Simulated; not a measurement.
LaZnSbO in space group P4/nmm (No. 129; La on 2c, Zn on 2b, Sb on 2c, O on 2a) under volume change, r²SCAN in a plane-wave PAW code, shape and atoms relaxed at each volume.

```
V (Å³/atom)  E − E(relaxed) (meV/atom)  P (GPa)  gap on the k-mesh (eV)
-----------  -------------------------  -------  ----------------------
19.524                            40.9     7.37                    0.06
20.168                            17.2     4.52                    0.12
20.811                             4.1     2.08                    0.17
21.455                             0.0     0.00                    0.20
22.098                             3.7    -1.78                    0.22
22.742                            13.9    -3.28                    0.23
23.386                            29.8    -4.57                    0.22
```

Task: What does a third-order Birch–Murnaghan fit give for V₀, B₀ and B′?

Result: V₀ = 21.46 Å³/atom, B₀ = 63.8 GPa, B′ = 4.3.

The workflow started from a Materials Project entry (that database holds measured and hypothetical structures alike); the Crystallography Open Database copy checked does not list it. Whether it is the stable phase at ambient conditions was not checked. Symmetry was held in the r²SCAN relaxation. At this level the phase is mechanically unstable. Scalar-relativistic: spin–orbit coupling is off unless named, which matters more the heavier the elements.

Potentials: the later of the program's two PAW sets.
